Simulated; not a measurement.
TlF:
```xyz
8
Lattice="6.1730 0.0000 0.0000 0.0000 5.6121 0.0000 0.0000 0.0000 5.1905" Properties=species:S:1:pos:R:3 pbc="T T T"
Tl     1.5552     2.8401     1.2976
Tl     4.6178     2.7719     3.8929
Tl     1.5552     5.5780     3.8929
Tl     4.6178     0.0341     1.2976
F      5.3152     3.2121     1.2976
F      0.8578     2.3999     3.8929
F      5.3152     5.2060     3.8929
F      0.8578     0.4061     1.2976
```

Relaxed with r²SCAN+D4.

Problem. Decompose the optical modes at the zone centre into irreducible representations, and say which are infrared and Raman allowed.

Solution. Point group mmm: Γ_opt = 4Ag + 2Au + 4B1g + B1u + 2B2g + 3B2u + 2B3g + 3B3u. Infrared: B1u, B2u, B3u. Raman: Ag, B1g, B2g, B3g.

Problem. Assign frequencies (DFPT, plane-wave PAW r²SCAN+D4; without the LO–TO term).

Solution. B2g 35, B2u 38, B1g 39, Au 44, Ag 47, B3g 55, B1g 57, B1u 61, B3u 70, Ag 88, Au 96, B2g 105, Ag 123, B2u 125, B3g 141, B1g 151, B3u 155, B2u 190, Ag 195, B1g 199, B3u 221 cm⁻¹.

Subscripts of B labels follow the axes of the standard setting.

Space group Pbcm. The workflow started from a Materials Project entry (that database holds measured and hypothetical structures alike); the Crystallography Open Database files this formula in space group No. 57, but the cells were not matched. Whether it is the stable phase at ambient conditions was not checked. The cell was relaxed with r²SCAN+D4 under the symmetry of its start; phonons on a q-mesh show no instability. Spin–orbit coupling is left out wherever it is not named.

Potentials: the earlier of the program's two PAW sets.
